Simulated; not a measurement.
Input:

CdTe:
```
CdTe
1.0
    4.63961     0.00000     0.00000
   -2.31981     4.01802     0.00000
    0.00000     0.00000     7.59499
Cd Te
2 2
Direct
  0.33333   0.66667   0.00015
  0.66667   0.33333   0.50015
  0.33333   0.66667   0.37485
  0.66667   0.33333   0.87485
```

This is the HSE06-relaxed structure.

Q: All from the unnamed program at the HSE06 level (PAW), unless another level is named. Give the band gap.

A: 1.54 eV (direct).

Q: Give the gap with spin–orbit coupling.

A: 1.24 eV (at the special points and the edges found without it).

Q: Next, the valence-band maximum?

A: at Γ.

Space group P6_3mc (wurtzite). The first step of the workflow began from a Materials Project structure, measured or hypothetical; the Crystallography Open Database copy checked does not list it. It is not the phase usual at ambient conditions (space group No. 216). The HSE06 relaxation kept the symmetry of its start; its stability against distortions is not shown here. The hybrid was solved on a coarse mesh, the path and, where they were found, the r²SCAN edge points; its band edges are the extreme levels among these. Spin–orbit coupling is left out wherever it is not named.

Potentials: the earlier of the program's two PAW sets. The files were generated under PBE; for other functionals the program regenerates the frozen cores, and for LDA and PBEsol the local potential too.
